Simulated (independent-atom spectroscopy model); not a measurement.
Angle-resolved photoemission from 1.3 nm ZrN on Si

Calculated: angle-resolved photoelectron peak ratio of a uniform film on a substrate, with effective attenuation lengths from TPP-2M inelastic mean free paths (nominal band gaps) corrected for elastic scattering by the single-scattering albedo, Dirac-Hartree-Slater cross sections, magic-angle geometry in the dipole approximation. Angles are from the surface normal. Film ZrN (6.66 g/cm³) on Si (2.33 g/cm³), photon energy 1486.7 eV, peaks Zr 3p3/2 (film) and Si 2s (substrate).

Attenuation lengths: 1.69 nm for the film peak in the film, 1.92 nm for the substrate peak in the film and 2.75 nm in the substrate.

The ratio is R = R∞·[1 − exp(−d/(L_f cos θ))]/exp(−d/(L_s cos θ)), with L_f and L_s the first two lengths and R∞ = 2.528 the ratio of the bulk signals, which holds the third.

```tsv
emission angle (°)	film/substrate ratio
0	2.67
10	2.73
20	2.91
30	3.25
40	3.88
45	4.37
50	5.07
55	6.09
```
